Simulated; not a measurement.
Mg2Si (antifluorite type, space group Fm-3m)

```
CELL_PARAMETERS angstrom
      0.00000     3.18221     3.18221
      3.18221     0.00000     3.18221
      3.18221     3.18221     0.00000
ATOMIC_POSITIONS crystal
  Si 0.00000 0.00000 0.00000
  Mg 0.25000 0.25000 0.25000
  Mg 0.75000 0.75000 0.75000
```

Scan: atom 1 (Si, nearest neighbour Mg at 2.756 Å; its periodic images, 4.5 Å or more away, move with it) is displaced along Cartesian [110], direction (0.707, 0.707, 0.000) in Cartesian axes, by s. The other atoms stay.

The numbers are results of PBE (plane waves to 420 eV, PAW, scalar-relativistic), not measurements. k mesh 7×7×7 (Γ-centred), Fermi-Dirac smearing 0.05 eV. Energies are smeared free energies. Mg2Si was relaxed with its symmetry unable to fall. The PAW data are the program's earlier set. ΔE is measured from the undisplaced structure.

| s (Å) | ΔE (meV/cell) |
|---|---|
| -0.550 | 873 |
| -0.440 | withheld |
| -0.330 | 283 |
| -0.220 | 121 |
| -0.110 | 30 |
| 0.000 | 0 |
| 0.110 | 30 |
| 0.220 | 121 |
| 0.330 | 283 |
| 0.440 | withheld |
| 0.550 | 873 |

Problem. Fit an even polynomial form (powers 2, 4) to the given rows and predict ΔE at s = -0.440.

Solution. Least squares on the 9 given rows: ΔE = (2435)·s² + (1491)·s⁴, in meV/cell with s in Å; root-mean-square residual 0.2 meV/cell. At -0.440 the fit gives 527 meV/cell; the calculation gives 528 meV/cell, so the interpolation is off by -1 (-0.2 %). The quadratic term alone would give 471 meV/cell.

(For displaced atoms, the force is minus the slope of the energy, and its curvature is a force constant, which sets phonon frequencies.)
